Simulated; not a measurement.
Rb (bcc (W type), space group No. 229) under volume change, the unnamed program at the PBEsol level (PAW), scaled uniformly.

| V (Å³/atom) | E − E(relaxed) (meV/atom) | P (GPa) |
|---|---|---|
| 78.738 | 7.5 | 0.33 |
| 81.334 | 3.2 | 0.21 |
| 83.930 | 0.8 | 0.10 |
| 86.526 | 0.0 | 0.00 |
| 89.121 | ___ | ___ |
| 91.717 | ___ | ___ |
| 94.313 | 5.6 | -0.22 |

What belongs in the gaps?


- 91.717, E − E(relaxed) (meV/atom): 2.6
- 91.717, P (GPa): -0.15
- 89.121, E − E(relaxed) (meV/atom): 0.7
- 89.121, P (GPa): -0.08

What does a third-order Birch–Murnaghan fit give for V₀, B₀ and B′?

V₀ = 86.53 Å³/atom, B₀ = 2.9 GPa, B′ = 3.7.

Space group Im-3m (bcc (W type)). The PBEsol relaxation kept the symmetry of its start. Spin–orbit coupling is left out wherever it is not named.

Potentials: the earlier of the program's two PAW sets. The files were generated under PBE; for other functionals the program regenerates the frozen cores, and for LDA and PBEsol the local potential too.
